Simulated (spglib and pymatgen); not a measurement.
# LaWN₃ in R3c

Space group R3c, hexagonal axes (No. 161); a = b = 5.6867 Å, c = 13.9250 Å, α = β = 90.00°, γ = 120.00°

```
atom  site  symmetry       x       y       z
----  ----  --------  ------  ------  ------
La      6a        3.  0.0000  0.0000  0.0358
W       6a        3.  0.0000  0.0000  0.2839
N      18b         1  0.0009  0.5515  0.0540
```

### Question
List all atoms of the conventional cell.

### Answer
30 atoms, in fractional coordinates:

```
atom       x       y       z
----  ------  ------  ------
La    0.0000  0.0000  0.0358
La    0.0000  0.0000  0.5358
La    0.3333  0.6667  0.2025
La    0.3333  0.6667  0.7025
La    0.6667  0.3333  0.3691
La    0.6667  0.3333  0.8691
W     0.0000  0.0000  0.2839
W     0.0000  0.0000  0.7839
W     0.3333  0.6667  0.4506
W     0.3333  0.6667  0.9506
W     0.6667  0.3333  0.1172
W     0.6667  0.3333  0.6172
N     0.0009  0.4494  0.5540
N     0.0009  0.5515  0.0540
N     0.1152  0.3324  0.8873
N     0.1152  0.7827  0.3873
N     0.2173  0.3324  0.3873
N     0.2173  0.8848  0.8873
N     0.3342  0.1161  0.2207
N     0.3342  0.2182  0.7207
N     0.4485  0.4494  0.0540
N     0.4485  0.9991  0.5540
N     0.5506  0.5515  0.5540
N     0.5506  0.9991  0.0540
N     0.6676  0.7827  0.8873
N     0.6676  0.8848  0.3873
N     0.7818  0.1161  0.7207
N     0.7818  0.6658  0.2207
N     0.8839  0.2182  0.2207
N     0.8839  0.6658  0.7207
```

Coordinates from mp-989524 of the Materials Project (computed, not measured). By spglib and pymatgen, symprec 0.01 Å.
